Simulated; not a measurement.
**Sr$_{3}$Ca: what symmetry allows forces and stress to be**

```xyz
4
Lattice="6.0231 0.0000 0.0096 0.0000 6.2408 0.0000 0.0096 0.0000 6.0991" Properties=species:S:1:pos:R:3 pbc="T T T"
Sr    0.0048    2.9792    3.0496
Sr    3.0163   -0.1843    3.0544
Sr    3.0115    2.9962    0.0048
Ca    0.0000    0.4496    0.0000
```

These are results of an electronic-structure code, DFT PBEsol, scalar-relativistic, plane waves, PAW, not measurements.

Cutoff 420 eV; k points 6×6×6 on the computed 4-atom cell (Γ-centred); Gaussian smearing, width 0.10 eV; no spin polarisation.

This distorted cell has space group P2, with 2 operations.

Problem. Without a calculation: in which directions can each atom feel a force?

Solution. A force must be left unchanged by every operation that keeps its atom in place, so it lies in the space that those operations leave fixed. Atoms that the group maps onto each other feel forces of one size.
| atom | site symmetry | operations at the site | equivalent to atom | allowed force (Cartesian) |
| --- | --- | --- | --- | --- |
| Sr1 | 2 | 2 | 1 | along (0.00, 1.00, 0.00) |
| Sr2 | 2 | 2 | 2 | along (0.00, 1.00, 0.00) |
| Sr3 | 2 | 2 | 3 | along (0.00, 1.00, 0.00) |
| Ca4 | 2 | 2 | 4 | along (0.00, 1.00, 0.00) |

That leaves 4 independent force components of 12, tied by 1 condition that the forces sum to zero, so 3 remain. A relaxation in this cell that keeps the symmetry moves the atoms in these directions alone.

Problem. And the stress tensor?

Solution. It must be invariant under the point group, which leaves 4 independent components: yz, xy vanish.

Problem. Do the computed values obey this?

Solution. Yes. Forces (eV/Å):
```
Sr1  0.000  0.216  0.000
Sr2  0.000  0.230  0.000
Sr3  0.000  0.225  0.000
Ca4  0.000 -0.671  0.000
```

Stress (GPa, compression positive, xx yy zz yz xz xy): -1.25 -1.28 -1.29 0.00 -0.02 0.00. The program imposes the same operations on density, forces and stress, so this confirms the analysis and is no independent test of the calculation.

Timing: the PBEsol single point behind this (4 atoms in its input) took 43 s of wall time on one thread (processor not recorded). The program was a development build.
